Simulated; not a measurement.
## Structure relaxation, SiO2

The start is a generated cell, SiO2 built in the polar-ZrO2 structure type. The cell and all atomic positions are relaxed at zero pressure with PBEsol (plane waves to 420 eV, PAW, scalar-relativistic). First-step values are on the input's coarse k-mesh.

Input (later rounds restart from its end on a renewed k-mesh):
Input:
```yaml
crystal:
  lattice:
    - [4.661426, 0, 0]
    - [0, 4.491276, 0]
    - [0, 0, 4.499251]
  atoms:
    - { symbol: Si, position: [0.03, 0.267, 0.25] }
    - { symbol: Si, position: [0.97, 0.733, 0.75] }
    - { symbol: Si, position: [0.53, 0.733, 0.25] }
    - { symbol: Si, position: [0.47, 0.267, 0.75] }
    - { symbol: O, position: [0.361, 0.068, 0.106] }
    - { symbol: O, position: [0.639, 0.932, 0.606] }
    - { symbol: O, position: [0.861, 0.932, 0.106] }
    - { symbol: O, position: [0.139, 0.068, 0.606] }
    - { symbol: O, position: [0.229, 0.537, 0] }
    - { symbol: O, position: [0.771, 0.463, 0.5] }
    - { symbol: O, position: [0.729, 0.463, 0] }
    - { symbol: O, position: [0.271, 0.537, 0.5] }
basis: { ecutwfc: 420, ecutrho_ratio: 4, xc_grid: 2, fft_grid_basis: typed }
kpoints: { mp_grid: { grid: [4, 4, 4] } }
hamiltonian:
  xc: pbesol
  dispersion: none
  pseudopotentials: { paw: { folder: ./paw }, kind: paw }
scf: { occupations: { method: fermi_dirac, width: 0.05 } }
relax: { f_tol: 0.01, max_steps: 100, cell: { stress_tol: 0.02 } }
output: { forces: true, stress: true }
```

```yaml
initial_pressure: "-11.5 GPa (negative: the cell is under tension)"
largest_initial_force: 2.03 eV/Å, on Si1, Si2, Si3, Si4 (atoms numbered as listed)
outcome: The space group goes from Pca2₁ (No. 29) to Pbcn (No. 60), with 12 atoms in the primitive cell
energy_released: 0.57 eV/atom
volume_change: -1.8 %, from 7.85 to 7.71 Å³/atom
Shortest distances (start → end): "The closest pairs of elements (up to four, under 3.6 Å), start → end: O–Si 1.82 → 1.77 Å; O–O 2.25 → 2.34 Å; Si–Si 3.04 → 2.72 Å"
band_gap_at_the_end: 5.64 eV, direct at Γ (no spin-orbit coupling)
optimiser_moves: 10
```

Final structure:

```cif
data_O8Si4
_chemical_formula_sum 'Si4 O8'
_space_group_name_H-M_alt 'Pbcn'
_space_group_IT_number 60
_space_group_name_Hall '-P 2n 2ab'
_cell_length_a 4.08136
_cell_length_b 5.04051
_cell_length_c 4.49563
_cell_angle_alpha 90.000
_cell_angle_beta 90.000
_cell_angle_gamma 90.000
loop_
_atom_site_label
_atom_site_type_symbol
_atom_site_symmetry_multiplicity
_atom_site_Wyckoff_symbol
_atom_site_fract_x
_atom_site_fract_y
_atom_site_fract_z
_atom_site_occupancy
Si1 Si 4 c 0.00000 0.65207 0.25000 1
O1 O 8 d 0.23159 0.38284 0.41984 1
```

Final values are on a 7×5×6 k-mesh of the relaxed cell. No spin polarisation in the result.

The run could not lose the symmetry of its start.

The first start was generated by placing the elements on the sites of a structure type. Materials Project lists a structure of SiO2 in the same space group, Pbcn (No. 60); the sites were not compared with it, nor with measured phases. Known forms of SiO2 include space group No. 92, 136, 152, 154.
